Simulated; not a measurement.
Bulk crystal (Te$_{2}$Au) after relaxation:

```cif
data_structure
_symmetry_space_group_name_H-M 'P-3m1'
_symmetry_Int_Tables_number 164
_cell_length_a 4.1674
_cell_length_b 4.1674
_cell_length_c 5.0853
_cell_angle_alpha 90.000
_cell_angle_beta 90.000
_cell_angle_gamma 120.000
_cell_volume 76.49
loop_
_atom_site_label
_atom_site_type_symbol
_atom_site_symmetry_multiplicity
_atom_site_Wyckoff_symbol
_atom_site_fract_x
_atom_site_fract_y
_atom_site_fract_z
_atom_site_occupancy
Te1 Te 2 d 0.33333 0.66667 0.70819 1
Au1 Au 1 a 0.00000 0.00000 0.00000 1
```

Miller indices refer to the conventional cell of C2/m (No. 12), a = 7.218 Å, b = 4.168 Å, c = 5.085 Å, α = 90.00°, β = 90.02°, γ = 90.00°.

Consider the (001) slab of 5 planes, 7.2 Å thick with 15 Å of vacuum as cut; outer planes Te (top) and Te (bottom), all atoms relaxed.

All numbers below come from an electronic-structure code, DFT PBE+D3(BJ), scalar-relativistic, plane waves, PAW. Cutoff 420 eV; k points 9×9×1 on the computed 5-atom cell (Γ-centred); Gaussian smearing, width 0.10 eV; no spin polarisation. The cell repeats along c with a dipole correction in the vacuum.

The slab isn't stoichiometric (Te4Au), so its surface energy depends on the chemical potentials and isn't given. The slab's inner planes relax by over 3 % too, so it holds no bulk-like region.

(1) Estimate the work function.

(2) The top two planes lie 2.117 Å apart in the bulk. How does relaxation change this?

With no bulk-like middle, the error of these values can't be bounded. Other terminations of this plane can be more stable.

Spin-orbit coupling is left out, which matters for the bands of heavy elements.

Answers

(1) 4.81 eV.

(2) The spacing becomes 1.962 Å (-7.3 %).

The top two spacings change in opposite senses (-7.3 and +6.5 %).

Wall time of the runs, where recorded: PBE+D3(BJ) single point (2 runs, 3 to 5 atoms), 9.6 to 19 s each; PBE+D3(BJ) cell relaxation (3 atoms), 4 min; PBE+D3(BJ) relaxation (5 atoms), 4.1 min. They ran on 2 threads of Arm Neoverse V1. Launch command: `dft run input.yaml --threads 2 --pin off --max-ram 5632MiB --backend cpu --events-out ev --progress --plain --runs-dir out`. The times give a sense of scale, and aren't a controlled comparison. The hosts were shared with other jobs. The program was a development build.
